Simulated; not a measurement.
Input file for the program:

Input:
```yaml
crystal:
  lattice:
    - [0.0, 2.4909814897, 2.4909814897]
    - [2.4909814897, 0.0, 2.4909814897]
    - [2.4909814897, 2.4909814897, 0.0]
  atoms:
    - { symbol: Ru, position: [0.0, 0.0, 0.0] }
    - { symbol: Al, position: [0.5, 0.5, 0.5] }
kpoints:
  mp_grid: { grid: [14, 14, 14] }
basis: { xc_grid: 2 }
hamiltonian:
  xc: pbe
  pseudopotentials: { kind: paw }
scf:
  occupations: { method: gaussian, width: 0.1 }
relax:
  f_tol: 0.01
  max_steps: 60
  cell: { stress_tol: 0.015 }
output: { eigenvalues: true }
```

Output (shortened):

```
Pseudopotential: Ru, paw, valence charge 16
Pseudopotential: Al, paw, valence charge 3
Functional definition: PBE
Crystal: 2 atoms, lattice volume = 30.913 Å³
Basis set: ecut = 420 eV, 609 PW (Γ), exchange–correlation on 48×48×48 points (8 copies of the dense FFT grid, shifted against one another)
Bands: 14, of which v1, the nominal top of the filled ones, is band 10 counted from 1 (9 counted from 0)
Symmetry: 48 space group operations
Space group: Fm-3m (ITA 225), of the structure as read, at distance tolerance 3.1e-5 Å
k-points: 104 of 2744
SCF iter   1: F=—  HF=-6415.900083 eV  |F-HF|=—  |Δ(HF+E_count)|=         —  Δρ=1.14e-2  dr2=4.11e-2  ethr=1.77e-3  ⟨swp⟩=5.0  Hψ=8075  notcnv=0
preconditioner: auto → none
SCF iter   2: F=—  HF=-6415.895427 eV  |F-HF|=—  |Δ(HF+E_count)|=   4.66e-3  Δρ=6.80e-3  dr2=1.67e-2  ethr=2.16e-4  ⟨swp⟩=1.0  Hψ=2288  notcnv=0
SCF iter   3: F=—  HF=-6415.892014 eV  |F-HF|=—  |Δ(HF+E_count)|=   3.41e-3  Δρ=6.63e-4  dr2=1.21e-4  ethr=8.76e-5  ⟨swp⟩=2.5  Hψ=2142  notcnv=0
SCF iter   4: F=—  HF=-6415.891998 eV  |F-HF|=—  |Δ(HF+E_count)|=   1.57e-5  Δρ=8.15e-5  dr2=5.32e-7  ethr=6.38e-7  ⟨swp⟩=2.3  Hψ=2182  notcnv=0
SCF iter   5: F=—  HF=-6415.892014 eV  |F-HF|=—  |Δ(HF+E_count)|=   1.55e-5  Δρ=1.30e-5  dr2=2.04e-8  ethr=2.80e-9  ⟨swp⟩=2.6  Hψ=2289  notcnv=0
SCF iter   6: F=-6415.892014 eV  HF=-6415.892014 eV  |F-HF|=4.37e-11  |Δ(HF+E_count)|=   8.10e-9  Δρ=1.65e-6  dr2=1.55e-10  ethr=1.07e-10  ⟨swp⟩=1.8  Hψ=4746  notcnv=0
SCF 1 converged in 6 iterations: F = -6415.892014 eV  dr2 = 1.55e-10
relax step   1: F+E_penalty+E_count = -6415.89201354 eV  Δ(F+E_penalty+E_count) = +0.000e0 eV  max|allowed force component| = 0.0 eV/Å  Δτ_max = 0.0000 Å  P = +0.005 GPa  Ω = 30.913 Å³  (6 SCF iters, dr2 threshold 1.00e-7 eV, accepted)
Crystal: 2 atoms, lattice volume = 30.913 Å³
iter 1 solved again at ethr=1.24e-8 eV; its pass at ethr=3.10e-3 eV (dr2=2.36e-6 eV) is discarded
SCF iter   1: F=—  HF=-6415.891999 eV  |F-HF|=—  |Δ(HF+E_count)|=         —  Δρ=1.98e-6  dr2=8.30e-10  ethr=1.24e-8  ⟨swp⟩=3.0  Hψ=11987  notcnv=0
preconditioner: auto → none
SCF iter   2: F=—  HF=-6415.892014 eV  |F-HF|=—  |Δ(HF+E_count)|=   1.46e-5  Δρ=1.07e-6  dr2=2.33e-10  ethr=4.37e-12  ⟨swp⟩=3.0  Hψ=2905  notcnv=0
SCF iter   3: F=—  HF=-6415.892014 eV  |F-HF|=—  |Δ(HF+E_count)|=  3.00e-11  Δρ=6.29e-7  dr2=5.50e-11  ethr=1.22e-12  ⟨swp⟩=1.0  Hψ=1461  notcnv=0
iter 4 did not close the SCF: its close was put off for the readings that it lacked (scf_convergence_deferred on its scf_iter line)
SCF iter   4: F=-6415.892014 eV  HF=-6415.892014 eV  |F-HF|=0.00e0  |Δ(HF+E_count)|=    0.00e0  Δρ=6.34e-8  dr2=4.84e-13  ethr=1.00e-12  ⟨swp⟩=1.0  Hψ=1457  notcnv=0
iter 5 did not close the SCF: its close was put off for the readings that it lacked (scf_convergence_deferred on its scf_iter line)
SCF iter   5: F=-6415.892014 eV  HF=-6415.892014 eV  |F-HF|=9.09e-13  |Δ(HF+E_count)|=  9.09e-13  Δρ=4.45e-8  dr2=9.07e-13  ethr=1.00e-12  ⟨swp⟩=1.0  Hψ=1456  notcnv=0
iter 6 did not close the SCF: its close was put off for the readings that it lacked (scf_convergence_deferred on its scf_iter line)
SCF iter   6: F=-6415.892014 eV  HF=-6415.892014 eV  |F-HF|=9.09e-13  |Δ(HF+E_count)|=  9.09e-13  Δρ=1.20e-8  dr2=6.75e-14  ethr=1.00e-12  ⟨swp⟩=1.0  Hψ=1456  notcnv=0
iter 7 did not close the SCF: its close was put off for the readings that it lacked (scf_convergence_deferred on its scf_iter line)
SCF iter   7: F=-6415.892014 eV  HF=-6415.892014 eV  |F-HF|=0.00e0  |Δ(HF+E_count)|=  1.82e-12  Δρ=6.63e-9  dr2=1.98e-14  ethr=1.00e-12  ⟨swp⟩=1.0  Hψ=1456  notcnv=0
SCF iter   8: F=-6415.892014 eV  HF=-6415.892014 eV  |F-HF|=1.82e-12  |Δ(HF+E_count)|=    0.00e0  Δρ=1.98e-9  dr2=1.83e-15  ethr=1.00e-12  ⟨swp⟩=2.0  Hψ=4320  notcnv=0
SCF 2 converged in 8 iterations: F = -6415.892014 eV  dr2 = 1.83e-15
relax step   2: F+E_penalty+E_count = -6415.89201354 eV  Δ(F+E_penalty+E_count) = -4.911e-11 eV  max|allowed force component| = 0.0 eV/Å  Δτ_max = 0.0000 Å  P = +0.005 GPa  Ω = 30.913 Å³  stress off target by 4.84e-3 GPa  SCF on the basis re-selected at this …
basis re-selected at this cell: Δ(F+E_penalty+E_count) = -4.911e-11 eV, ΔP = +0.000 GPa vs the last step
the relaxation is at rest under the 48 symmetry operations that the run kept from its start: a minimum is not shown …
SCF converged after 8 iterations
Stability not checked: this state was not tested for a lower state beside it, because too few of the mixer's solves of this state at the end of the SCF gave a …
Free energy (F): -6415.892014 eV
Harris-Foulkes:  -6415.892014 eV  (|F-HF|=1.82e-12)
Internal energy: -6415.879169 eV  (E = F + TS)
E sigma→0 (E₀):  -6415.885591 eV
Entropy (-TS):   -0.012844 eV (-6.422 meV/atom)
Fermi energy:    13.713588 eV
--- Per-component energies (eV) ---
  E_band       = -164.838815
  E_kinetic    = 542.880971
  E_local      = -1928.790507  (includes V_loc(G=0)·N_el)
  E_nonlocal   = 357.907704
  E_hartree    = 679.942411
  E_xc         = -230.387583
  E_vxc        = -268.172469  (∫ρ·V_xc dr)
  E_paw        = -3930.371179  (= ΣΔE_a)
  E_vpaw       = -228.549149  (= ΣTr[D̂ρ^β])
  E_aug_tail   = -0.000188  (compensation charges beyond the density's cutoff)
  E_ewald      = -1907.060798
  E_smearing   = -0.012844  (= −TS)
  E_closure    = 0.000000  (closes the sum)
  Σ components = -6415.892014   (vs F -6415.892014, Δ=0.00e0)
  [band-id]    e_kinetic+e_local+e_nonlocal+2·e_hartree+e_vxc+e_vpaw+e_augmentation_tail = -164.838817   (vs E_band -164.838815, Δ=-1.80e-6)
--- Forces (eV/Å), atoms counted from 1 ---
  atom   1  Ru     0.00000000     0.00000000     0.00000000
  atom   2  Al     0.00000000     0.00000000     0.00000000
  max |Σ_I F_I| component: 0.0 eV/Å
--- Stress (GPa, compression-positive) ---
        0.004837       0.000000       0.000000
        0.000000       0.004837       0.000000
        0.000000       0.000000       0.004837
  P = ⅓ Tr σ = 0.0048 GPa (0.048 kbar)
--- Band table (eV; the first three rows and the last of 104) ---
  k-point 0: bands = ["-58.0423", "-28.1045", "-28.1045", "-28.1045", "4.7352", "11.7403", "11.7403", "11.7403", "12.0436", "12.0436", "20.2822", "20.2822", "20.2822", "23.7843"]
  k-point 1: bands = ["-58.0421", "-28.1078", "-28.1050", "-28.1050", "4.8391", "11.6724", "11.7696", "11.7696", "12.0139", "12.0139", "19.9649", "20.4189", "20.4189", "23.7571"]
  k-point 2: bands = ["-58.0414", "-28.1172", "-28.1066", "-28.1066", "5.1467", "11.4798", "11.7121", "11.7121", "12.0853", "12.0853", "19.1438", "20.7920", "20.7920", "23.5327"]
  k-point 103: bands = ["-58.0365", "-28.1523", "-28.1442", "-28.1316", "8.5209", "10.5135", "10.7055", "11.4190", "13.8180", "15.0308", "15.0313", "15.5408", "17.0412", "24.8067"]
--- Relaxed structure (1 steps of the walk, 1 accepted, 1 SCFs on fresh bases) ---
  F+E_penalty+E_count = -6415.89201354 eV   max|allowed force component| = 0.0 eV/Å   (the final SCF, on the basis selected at the relaxed cell)
  cell:  # Å, volume = 30.9130 Å³
    - [0.0, 2.4909814897, 2.4909814897]
    - [2.4909814897, 0.0, 2.4909814897]
    - [2.4909814897, 2.4909814897, 0.0]
  atoms:
    - { symbol: Ru, position: [0.0, 0.0, 0.0] }
    - { symbol: Al, position: [0.5, 0.5, 0.5] }
```

Cost: about 6 core-seconds (a rough figure) on shared cores.

The start of the workflow was typed in or built on a structure type; neither database checked (COD, Materials Project) lists it. COD files the formula under space group No. 221, so this cell is another polymorph or a model. Whether it is the stable phase at ambient conditions was not checked. Symmetry was held in the PBE relaxation; whether a distortion lowers the energy is not shown. No spin polarisation was allowed. Its formation energy is positive at this level, so the cell may be metastable or incomplete. Spin–orbit coupling is left out wherever it is not named.

Potentials: the later of the program's two PAW sets.

The program is a plane-wave DFT code.
